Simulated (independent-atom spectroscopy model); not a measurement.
**BaCrO₄: X-ray fluorescence**

Material: BaCrO₄, density 4.509 g/cm³ (from a DFT-relaxed cell). Simulated primary fluorescence of a thick homogeneous sample (Sherman equation, xraylib cascade cross sections); no secondary enhancement or detector response. Only a fixed set of main lines is modelled (Kα, Kβ; from Sc Lℓ, Lη, Lα, Lβ1-4,6,15, Lγ1-3; from Gd Mα and Mβ, which are rough), and Siegbahn partners within 80 eV are merged at their weighted mean. Lines under 1 keV or 0.3 % are left out.

Conditions: 59.54 keV photons, incidence 45°, take-off 45° from the surface.

```
energy (keV)  assignment  relative intensity  depth (μm)
       4.465    Ba Lα1,2                0.53         6.9
       4.827      Ba Lβ1                0.34         8.4
      31.817      Ba Kα2                53.3         150
      32.194      Ba Kα1               100.0         150
      36.353    Ba Kβ1,3                34.5         170
      37.257      Ba Kβ2                 7.6         180
```

The depth is the 1/e sampling depth of each line in this geometry.

No peak is listed for Cr, O: its lines are not excited, lie outside the range or fall under the cut.
